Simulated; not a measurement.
Values for one crystal, relaxed and computed with r²SCAN in a plane-wave PAW code; other levels are named.

| Property | Result |
|---|---|
| Volume per atom | 16.53 Å³ |
| Band gap | 0.13 eV (indirect) |
| Valence-band maximum | at A |
| Conduction-band minimum | at Γ |
| Smallest direct gap on the standard path | 0.45 eV |

Problem. Pick the material that matches.
A. YN, rock salt
B. MgO, CsCl type
C. DyHSe, P-6m2 (Dy on 1a, H on 1c, Se on 1f)
D. ZnF2, rutile

Solution. C, DyHSe, P-6m2 (Dy on 1a, H on 1c, Se on 1f)

The first step of the workflow began from a Materials Project structure, measured or hypothetical; the Crystallography Open Database copy checked does not list it. Its standing as an ambient phase is unchecked. Symmetry was held in the r²SCAN relaxation; its stability against distortions is not shown here. Spin order of the final state: ferromagnetic, the only order run, not a proven ground state. The cell computed holds one magnetic atom, so no antiferromagnetic order was within reach. The 4f shell is in the valence, and the state reached may lie above the lowest one. Other orbital occupations within this spin state were not tried. No Hubbard U is applied. Spin–orbit coupling is left out wherever it is not named.

Potentials: the later of the program's two PAW sets.
